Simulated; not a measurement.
## RbTe4 and its competing phases

Method: DFT PBE+D3(BJ), scalar-relativistic, plane waves, PAW. Settings: cutoff 420 eV, Γ-centred meshes spaced at most about 0.3 Å⁻¹, and about 0.25 Å⁻¹ or finer for metals (2π included), Gaussian smearing. No spin polarisation.

Formation energies are uncorrected and refer to the elements' standard structures at the same level.

These are static total energies at zero pressure. Spin–orbit coupling, which can matter for Te, is left out. In RbTe4 P4/mmm an odd number of electrons in the primitive cell allows no gap without spin; a larger cell or a magnetic state could open one.

The competitors are the elements and 5 reference phases of this chemical system (from databases or known types: Rb2Te, Rb2Te3, Rb2Te5, RbTe, RbTe6), relaxed at the same level; other known phases may be missing.

The candidate was reached from: Rb between sheets of the Te type, stage 2.

```yaml
crystal:
  lattice:
    - [4.35586, 0.00000, 0.00000]
    - [0.00000, 4.35586, 0.00000]
    - [0.00000, 0.00000, 9.77662]
  atoms:
    - { symbol: Rb, position: [0.50000, 0.50000, 0.00000] }
    - { symbol: Te, position: [0.50000, 0.00000, 0.69024] }
    - { symbol: Te, position: [0.00000, 0.50000, 0.69024] }
    - { symbol: Te, position: [0.50000, 0.00000, 0.30976] }
    - { symbol: Te, position: [0.00000, 0.50000, 0.30976] }
```

Question: Into what would it decompose?

Answer: Its formation energy is -0.256 eV/atom. The lowest competing mixture at this composition is this:

```json
{"phase": "Te", "space group": "-", "source": "element", "share of atoms": "0.3000", "ΔE_f (eV/atom)": "0.000"}
{"phase": "Rb2Te5", "space group": "C2/m (No. 12)", "source": "Materials Project", "share of atoms": "0.7000", "ΔE_f (eV/atom)": "-0.523"}
```

The mixture lies at -0.366 eV/atom, and the candidate lies 110 meV/atom above it. The candidate matches no cell in the subsets of the Crystallography Open Database and the Materials Project at hand. It is metastable at best. Whether it is a true minimum wasn't tested by phonons.
